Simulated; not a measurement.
NaBr:
```
NaBr
1.0
    0.00000     2.99500     2.99500
    2.99500     0.00000     2.99500
    2.99500     2.99500     0.00000
Na Br
1 1
Direct
  0.00000   0.00000   0.00000
  0.50000   0.50000   0.50000
```

Relaxed with HSE06. Special points in fractions of this cell's reciprocal vectors: Γ (0.000, 0.000, 0.000); X (0.500, 0.000, 0.500); U (0.625, 0.250, 0.625); K (0.375, 0.375, 0.750); L (0.500, 0.500, 0.500); W (0.500, 0.250, 0.750).

Problem. List the band energies nearest the valence-band maximum at these points for the unnamed program at the HSE06 level (PAW).

Solution. In eV from the valence-band maximum; about four levels below and three above (degenerate sets whole), none deeper than 8.9 eV; points with the same levels are listed once.

```
k              below                   above
-  -----------------  ----------------------
Γ     0.00 0.00 0.00  5.34 11.12 11.12 11.12
X  -1.89 -0.71 -0.71         7.39 8.16 12.03
U  -1.61 -1.28 -0.58         8.13 9.28 11.08
L  -2.16 -0.29 -0.29        7.35 10.81 10.81
W  -1.37 -1.37 -0.86        8.81 10.04 10.04
```

Space group Fm-3m (rock salt). The HSE06 relaxation kept the symmetry of its start. The hybrid was solved on a coarse mesh, the path and, where they were found, the r²SCAN edge points; its band edges are the extreme levels among these. Spin–orbit coupling is left out wherever it is not named.

Potentials: the later of the program's two PAW sets.
